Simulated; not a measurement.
An input:

Input:
```yaml
crystal:
  lattice:
    - [3.8388353343, 0.0, 0.0]
    - [0.0, 3.8388353343, 0.0]
    - [0.0, 0.0, 4.7816916051]
  atoms:
    - { symbol: Pb, position: [0.0, 0.0, 0.9573824935] }
    - { symbol: Ti, position: [0.5, 0.5, 0.5163284177] }
    - { symbol: O, position: [0.5, 0.5, 0.1524428517] }
    - { symbol: O, position: [0.5, 0.0, 0.6275231186] }
    - { symbol: O, position: [0.0, 0.5, 0.6275231186] }
kpoints:
  mp_grid: { grid: [6, 6, 5] }
  band_path:
    path:
      - [[0.0, 0.0, 0.0], [0.0, 0.5, 0.0], [0.5, 0.5, 0.0], [0.0, 0.0, 0.0], [0.0, 0.0, 0.5], [0.0, 0.5, 0.5], [0.5, 0.5, 0.5], [0.0, 0.0, 0.5]]  # Γ-X-M-Γ-Z-R-A-Z
      - [[0.0, 0.5, 0.0], [0.0, 0.5, 0.5]]  # X-R
      - [[0.5, 0.5, 0.0], [0.5, 0.5, 0.5]]  # M-A
      - [VBM, CBM]
    npoints: 8
basis: { xc_grid: 2 }
hamiltonian:
  xc: pbe
  pseudopotentials: { kind: paw }
magnetization: { noncollinear: true, spin_orbit: true }
scf:
  n_extra_bands: 12
  convergence: { dr2_threshold: 0.0000000001 }
  occupations: { method: gaussian, width: 0.01 }
checkpoint: { write: soc.run }
output: { eigenvalues: true }
```

Problem. How many symmetry operations and irreducible k-points will the run report?

Solution. 8 operations, 30 of 180 k-points.

Problem. With a cutoff of 420 eV, how many plane waves at Γ?

Solution. 1383.

It took about 100 core-seconds (a rough figure) on shared server cores.

Space group P4mm. Its axis ratio c/a = 1.25 departs by over 6 % from that of the usual cell of this phase: another minimum, or an error of the functional. Symmetry was held in the PBE relaxation; phonons on a q-mesh show no instability. No spin polarisation was allowed.

Potentials: the later of the program's two PAW sets.

The program is a plane-wave DFT code.
